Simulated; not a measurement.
LiTaO3 (LiNbO3 type, space group R3c)

```yaml
crystal:
  lattice:
    - [2.59590, 1.49875, 4.64067]
    - [-2.59590, 1.49875, 4.64067]
    - [0.00000, -2.99749, 4.64067]
  atoms:
    - { symbol: Li, position: [0.70567, 0.70567, 0.70567] }
    - { symbol: Li, position: [0.20567, 0.20567, 0.20567] }
    - { symbol: Ta, position: [0.98777, 0.98777, 0.98777] }
    - { symbol: Ta, position: [0.48777, 0.48777, 0.48777] }
    - { symbol: O, position: [0.62568, 0.86923, 0.26136] }
    - { symbol: O, position: [0.86923, 0.26136, 0.62568] }
    - { symbol: O, position: [0.26136, 0.62568, 0.86923] }
    - { symbol: O, position: [0.76136, 0.36923, 0.12568] }
    - { symbol: O, position: [0.36923, 0.12568, 0.76136] }
    - { symbol: O, position: [0.12568, 0.76136, 0.36923] }
```

A phonon eigenvector at Γ is frozen into this cell: atom i moves by Q times the vector below, so Q is the largest atomic displacement, in Å. The cell is held.

```
atom       x       y       z
----  ------  ------  ------
Li1    0.000   0.000  -0.203
Li2    0.000   0.000  -0.203
Ta3    0.000   0.000  -0.046
Ta4    0.000   0.000  -0.046
O5     0.255   0.945   0.203
O6     0.691  -0.693   0.203
O7    -0.946  -0.252   0.203
O8    -0.691  -0.693   0.203
O9    -0.255   0.945   0.203
O10    0.946  -0.252   0.203
```

All values below come from PBE (plane waves to 420 eV, PAW, scalar-relativistic). k mesh 8×8×8 (Γ-centred), Fermi-Dirac smearing 0.05 eV. The energy includes the smearing's −TS. Left out: 3 of 13 points, with atoms too close for the PAW data. LiTaO3 is run without spin polarisation. LiTaO3 was relaxed with its symmetry unable to fall. Spin-orbit coupling is left out, though Ta is heavy. The zero of ΔE is the undisplaced structure.

```
Q (Å)    ΔE (meV/cell)
-------  -------------
-0.2800           3225
-0.2333           2320
-0.1867           1555
-0.1400            925
-0.0933            439
-0.0467            118
0.0000               0
0.0467             141
0.0933             615
0.1400        withheld
```

Fit a polynomial form (powers 2, 3, 4) to the given rows and predict ΔE at Q = 0.1400.

Least squares on the 9 given rows: ΔE = (59300)·Q² + (106300)·Q³ + (148100)·Q⁴, in meV/cell with Q in Å; root-mean-square residual 1.7 meV/cell. At 0.1400 the fit gives 1511 meV/cell; the calculation gives 1516 meV/cell, so the extrapolation is off by -5 (-0.3 %). The quadratic term alone would give 1162 meV/cell.

(For displaced atoms, the force is minus the slope of the energy, and its curvature is a force constant, which sets phonon frequencies.)
